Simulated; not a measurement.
Yb:
```
CELL_PARAMETERS angstrom
      0.00000     2.54488     2.54488
      2.54488     0.00000     2.54488
      2.54488     2.54488     0.00000
ATOMIC_POSITIONS crystal
  Yb 0.00000 0.00000 0.00000
```

Relaxed with PBE+D3(BJ). Special points in fractions of this cell's reciprocal vectors: Γ (0.000, 0.000, 0.000); X (0.500, 0.000, 0.500); U (0.625, 0.250, 0.625); K (0.375, 0.375, 0.750); L (0.500, 0.500, 0.500); W (0.500, 0.250, 0.750).

Task: List the band energies nearest the Fermi level at these points for DFT-PBE+D3(BJ) with PAW potentials.

Result: In eV from the Fermi level; about four levels below and three above (degenerate sets whole), none deeper than 8.9 eV; points with the same levels are listed once.

```csv
k,below,above
Γ,-0.42 -0.42 -0.42 -0.31 -0.31 -0.31,2.95 2.95 2.95
X,-0.35 -0.34 -0.34 -0.05,2.06 7.02 7.51 7.51
U,-0.40 -0.35 -0.33 -0.18,0.09 1.42 4.80
L,-0.43 -0.43 -0.43 -0.32 -0.32 -0.30,0.57 2.70 2.70
W,-0.39 -0.39 -0.35 -0.04,0.86 0.86 3.12
```

Space group Fm-3m (fcc (Cu type)). Symmetry was held in the PBE+D3(BJ) relaxation. The workflow began spin-polarised and lost its moments. The volume lies over 15 % below that of the usual cell of this phase: another minimum, or an error of the functional. The 4f shell is in the valence. No Hubbard U is applied. The pairwise dispersion correction was not fitted to metals. Spin–orbit coupling is left out wherever it is not named.

Potentials: the later of the program's two PAW sets.
